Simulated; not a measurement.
A starting guess for Sb:

```xyz
2
Lattice="2.1727 1.2544 3.7478 -2.1727 1.2544 3.7478 0.0000 -2.5088 3.7478" Properties=species:S:1:pos:R:3 pbc="T T T"
Sb     0.0000     0.0000     2.6197
Sb     0.0000     0.0000     8.6236
```

Q: What pressure and largest force component does LDA in a plane-wave PAW code find here?

A: -1.9 GPa and 0.02 eV/Å.

Q: Cell and atoms are relaxed under the start's symmetry. What changes?

A: The volume shrinks by 4.4 % and the energy changes by -9 meV/atom; space group R-3m. Structure at the end of this first relaxation, on a coarse k-mesh:
```xyz
2
Lattice="2.1498 1.2412 3.6597 -2.1498 1.2412 3.6597 0.0000 -2.4824 3.6597" Properties=species:S:1:pos:R:3 pbc="T T T"
Sb     0.0000     0.0000     2.5832
Sb     0.0000     0.0000     8.3959
```

The cell was relaxed with LDA under the symmetry of its start. Scalar-relativistic: spin–orbit coupling is off unless named, which matters more the heavier the elements.

Potentials: the later of the program's two PAW sets.
